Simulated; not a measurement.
A run. Input:

Input:
```yaml
crystal:
  lattice:
    - [4.238991221, 6.029064234, 0.0]
    - [-4.238991221, 6.029064234, 0.0]
    - [-3.5054401437, 0.0, 7.118393507]
  atoms:
    - { symbol: K, position: [0.2143352413, 0.7856647587, 0.6830934294] }
    - { symbol: K, position: [0.7856647587, 0.2143352413, 0.3169065706] }
    - { symbol: K, position: [0.5, 0.0, 0.0] }
    - { symbol: K, position: [0.0, 0.5, 0.0] }
    - { symbol: K, position: [0.6652470259, 0.6652470259, 0.5] }
    - { symbol: K, position: [0.3347529741, 0.3347529741, 0.5] }
    - { symbol: Ge, position: [0.8797631642, 0.1202368358, 0.8423882401] }
    - { symbol: Ge, position: [0.1202368358, 0.8797631642, 0.1576117599] }
    - { symbol: S, position: [0.9478539706, 0.7513987766, 0.3051290763] }
    - { symbol: S, position: [0.0521460294, 0.2486012234, 0.6948709237] }
    - { symbol: S, position: [0.7513987766, 0.9478539706, 0.6948709237] }
    - { symbol: S, position: [0.2486012234, 0.0521460294, 0.3051290763] }
    - { symbol: S, position: [0.6260389208, 0.3739610792, 0.8610741198] }
    - { symbol: S, position: [0.3739610792, 0.6260389208, 0.1389258802] }
kpoints:
  mp_grid: { grid: [5, 5, 4] }
  band_path:
    path:
      - [[0.0, 0.0, 0.0], [0.5, 0.5, 0.0], [0.5, 0.5, 0.5], [0.0, 0.0, 0.5], [0.0, 0.0, 0.0]]  # Γ-Y-M-A-Γ
      - [[0.0, 0.5, 0.5], [0.0, 0.0, 0.0], [0.0, 0.5, 0.0]]  # L_2-Γ-V_2
      - [VBM, CBM]
    npoints: 10
basis: { xc_grid: 2 }
hamiltonian:
  xc: lda
  pseudopotentials: { kind: paw }
scf:
  n_extra_bands: 28
  convergence: { dr2_threshold: 0.0000000001 }
  occupations: { method: fixed }
checkpoint: { write: static.run }
output:
  forces: true
  stress: true
  eigenvalues: true
  cutoff_correction: 700 eV
  dos:
    e_range: [-15.0, 12.0]
    de: 0.05
    nscf_kmesh: { grid: [7, 7, 6] }
    projected: { site_lists: { cell: [Ge, K, S] } }
```

Output (shortened):

```
Pseudopotential: K, paw, valence charge 9
Pseudopotential: Ge, paw, valence charge 14
Pseudopotential: S, paw, valence charge 6
Functional definition: SPW92
Crystal: 14 atoms, lattice volume = 363.852 Å³
Basis set: ecut = 420 eV, 7131 PW (Γ), exchange–correlation on 100×100×108 points (8 copies of the dense FFT grid, shifted against one another)
Bands: 87, of which v1, the nominal top of the filled ones, is band 59 counted from 1 (58 counted from 0)
Symmetry: 4 space group operations
Space group: C2/m (ITA 12), of the structure as read, at distance tolerance 7.1e-5 Å
k-points: 33 of 100
SCF iter   1: F=—  HF=-22641.411364 eV  |F-HF|=—  |Δ(HF+E_count)|=         —  Δρ=6.44e-3  dr2=1.62e-1  ethr=1.77e-3  ⟨swp⟩=5.0  Hψ=9881  notcnv=0  defer=781
preconditioner: auto → Resta (q_TF=auto, 2.261 Å⁻¹)
SCF iter   2: F=—  HF=-22641.362025 eV  |F-HF|=—  |Δ(HF+E_count)|=   4.93e-2  Δρ=3.14e-3  dr2=2.64e-2  ethr=1.38e-4  ⟨swp⟩=2.8  Hψ=4391  notcnv=0  defer=858
SCF iter   3: F=—  HF=-22641.354853 eV  |F-HF|=—  |Δ(HF+E_count)|=   7.17e-3  Δρ=8.16e-4  dr2=2.64e-3  ethr=2.23e-5  ⟨swp⟩=2.6  Hψ=3468  notcnv=0  defer=858
SCF iter   4: F=—  HF=-22641.354375 eV  |F-HF|=—  |Δ(HF+E_count)|=   4.78e-4  Δρ=1.94e-4  dr2=2.18e-4  ethr=2.24e-6  ⟨swp⟩=2.0  Hψ=3960  notcnv=0  defer=858
SCF iter   5: F=—  HF=-22641.354328 eV  |F-HF|=—  |Δ(HF+E_count)|=   4.71e-5  Δρ=8.67e-5  dr2=2.13e-5  ethr=1.85e-7  ⟨swp⟩=2.0  Hψ=3892  notcnv=0  defer=748
SCF iter   6: F=—  HF=-22641.354338 eV  |F-HF|=—  |Δ(HF+E_count)|=   1.02e-5  Δρ=1.57e-5  dr2=1.27e-6  ethr=1.80e-8  ⟨swp⟩=2.0  Hψ=3889  notcnv=0  defer=726
SCF iter   7: F=—  HF=-22641.354370 eV  |F-HF|=—  |Δ(HF+E_count)|=   3.18e-5  Δρ=4.67e-6  dr2=9.84e-8  ethr=1.08e-9  ⟨swp⟩=2.0  Hψ=3938  notcnv=0  defer=726
SCF iter   8: F=—  HF=-22641.354370 eV  |F-HF|=—  |Δ(HF+E_count)|=   5.20e-8  Δρ=9.10e-7  dr2=4.39e-9  ethr=8.34e-11  ⟨swp⟩=3.0  Hψ=4070  notcnv=0  defer=726
SCF iter  10: F=-22641.354370 eV  HF=-22641.354370 eV  |F-HF|=3.64e-12  |Δ(HF+E_count)|=  5.09e-11  Δρ=4.71e-8  dr2=1.20e-11  ethr=1.00e-12  ⟨swp⟩=16.5  Hψ=19793  notcnv=0
SCF 1 converged in 10 iterations: F = -22641.354370 eV  dr2 = 1.20e-11
NSCF: frozen V_eff on 68 k-points
NSCF: frozen V_eff on 68 k-points
NSCF: frozen V_eff on 68 k-points
NSCF: frozen V_eff on 68 k-points
NSCF: frozen V_eff on 68 k-points
NSCF: frozen V_eff on 27 k-points
NSCF: frozen V_eff on 21 k-points
NSCF: frozen V_eff on 18 k-points
NSCF: frozen V_eff on 10 k-points
NSCF: frozen V_eff on 25 k-points
NSCF: frozen V_eff on 7 k-points
NSCF: frozen V_eff on 25 k-points
NSCF: frozen V_eff on 73 k-points
NSCF: frozen V_eff on 88 k-points
SCF converged after 10 iterations
Free energy (F): -22641.354370 eV
Harris-Foulkes:  -22641.354370 eV  (|F-HF|=3.64e-12)
Internal energy: -22641.354370 eV  (E = F + TS)
E sigma→0 (E₀):  -22641.354370 eV
Estimated correction to a cutoff of 700 eV: -0.009213 eV
Fermi energy:    4.402849 eV
--- Per-component energies (eV) ---
  E_band       = -990.655459
  E_kinetic    = 2397.013192
  E_local      = -10549.665192  (includes V_loc(G=0)·N_el)
  E_nonlocal   = 1116.611269
  E_hartree    = 4272.700610
  E_xc         = -1530.628162
  E_vxc        = -1644.290518  (∫ρ·V_xc dr)
  E_paw        = -11755.131051  (= ΣΔE_a)
  E_vpaw       = -855.726073  (= ΣTr[D̂ρ^β])
  E_aug_tail   = 0.000572  (compensation charges beyond the density's cutoff)
  E_ewald      = -6598.536445
  E_core_change = 6.280837  (= ΣΔE_core)
  E_smearing   =  0.000000  (= −TS)
  E_closure    =  0.000000  (closes the sum)
  Σ components = -22641.354370   (vs F -22641.354370, Δ=0.00e0)
  [band-id]    e_kinetic+e_local+e_nonlocal+2·e_hartree+e_vxc+e_vpaw+e_augmentation_tail = -990.655529   (vs E_band -990.655459, Δ=-7.06e-5)
--- Forces (eV/Å), atoms counted from 1 ---
  atom   1  K     -0.00009726     0.00000000    -0.00016696
  atom   2  K      0.00009726     0.00000000     0.00016696
  atom   3  K      0.00000000     0.00000000     0.00000000
  atom   4  K      0.00000000     0.00000000     0.00000000
  atom   5  K      0.00000000     0.00060539     0.00000000
  atom   6  K      0.00000000    -0.00060539     0.00000000
  atom   7  Ge     0.00079614     0.00000000    -0.00030580
  atom   8  Ge    -0.00079614     0.00000000     0.00030580
  atom   9  S     -0.00034749    -0.00038035     0.00016472
  atom  10  S      0.00034749     0.00038035    -0.00016472
  atom  11  S      0.00034749    -0.00038035    -0.00016472
  atom  12  S     -0.00034749     0.00038035     0.00016472
  atom  13  S     -0.00000435     0.00000000     0.00002829
  atom  14  S      0.00000435     0.00000000    -0.00002829
  max |Σ_I F_I| component: 1.08e-19 eV/Å
--- Stress (GPa, compression-positive) ---
       -0.000111       0.000000      -0.000639
        0.000000      -0.000329       0.000000
       -0.000639       0.000000       0.000103
  P = ⅓ Tr σ = -0.0001 GPa (-0.001 kbar)
--- Band table (eV; the first three rows and the last of 33) ---
  k-point 0: bands = ["-24.6553", "-24.6272", "-24.5301", "-24.5231", "-24.3959", "-24.3888", "-19.8653", "-19.8073", "-19.8024", "-19.7923", "-19.7882", "-19.7548", "-19.7517", "-19.6880", "-19.6858", "-19.6285", "-8.7917", "-8.6784", "-8.5846", "-8.5823", …
  k-point 1: bands = ["-24.6547", "-24.6279", "-24.5293", "-24.5238", "-24.3967", "-24.3880", "-19.8653", "-19.8073", "-19.8024", "-19.7923", "-19.7882", "-19.7548", "-19.7517", "-19.6880", "-19.6858", "-19.6285", "-8.8330", "-8.6769", "-8.5851", "-8.5533", …
  k-point 2: bands = ["-24.6541", "-24.6285", "-24.5284", "-24.5246", "-24.3976", "-24.3873", "-19.8653", "-19.8073", "-19.8024", "-19.7923", "-19.7882", "-19.7548", "-19.7517", "-19.6880", "-19.6858", "-19.6285", "-8.8734", "-8.6718", "-8.5677", "-8.5154", …
  k-point 32: bands = ["-24.6542", "-24.6279", "-24.5290", "-24.5244", "-24.3943", "-24.3907", "-19.8653", "-19.8073", "-19.8024", "-19.7924", "-19.7882", "-19.7548", "-19.7517", "-19.6880", "-19.6858", "-19.6285", "-9.0260", "-8.6754", "-8.5808", "-8.5597", …
```

Cost: very roughly 13 core-minutes on shared cores.

The first step of the workflow began from a Materials Project structure, measured or hypothetical; the Crystallography Open Database copy checked does not list it. Whether it is the stable phase at ambient conditions was not checked. The cell was relaxed with LDA under the symmetry of its start; its stability against distortions is not shown here. Spin–orbit coupling is left out wherever it is not named.

Potentials: the later of the program's two PAW sets.

The program is a plane-wave DFT code.
